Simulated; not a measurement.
K$_{2}$S (anti-fluorite, Fm-3m) under volume change, PBE (plane waves, PAW), scaled uniformly.

| V (Å³/atom) | E − E(relaxed) (meV/atom) | P (GPa) | gap on the k-mesh (eV) |
|---|---|---|---|
| 31.510 | 19.1 | 2.13 | 2.57 |
| 32.549 | … | … | … |
| 33.587 | 1.9 | 0.60 | 2.41 |
| 34.626 | 0.0 | 0.01 | 2.33 |
| 35.665 | 1.7 | -0.50 | 2.25 |
| 36.704 | … | … | … |
| 37.743 | 13.6 | -1.30 | 2.11 |

What belongs in the gaps?


- 36.704, E − E(relaxed) (meV/atom): 6.3
- 36.704, P (GPa): -0.93
- 36.704, gap on the k-mesh (eV): 2.18
- 32.549, E − E(relaxed) (meV/atom): 8.0
- 32.549, P (GPa): 1.30
- 32.549, gap on the k-mesh (eV): 2.49

What does a third-order Birch–Murnaghan fit give for V₀, B₀ and B′?

V₀ = 34.64 Å³/atom, B₀ = 18.3 GPa, B′ = 4.4.

How does the gap respond to pressure near equilibrium?

dE_g/d ln V ≈ -2.6 eV, so dE_g/dP = −(dE_g/d ln V)/B₀ ≈ 140 meV/GPa (for the gap sampled on this mesh).

The PBE relaxation kept the symmetry of its start.

Potentials: the later of the program's two PAW sets.
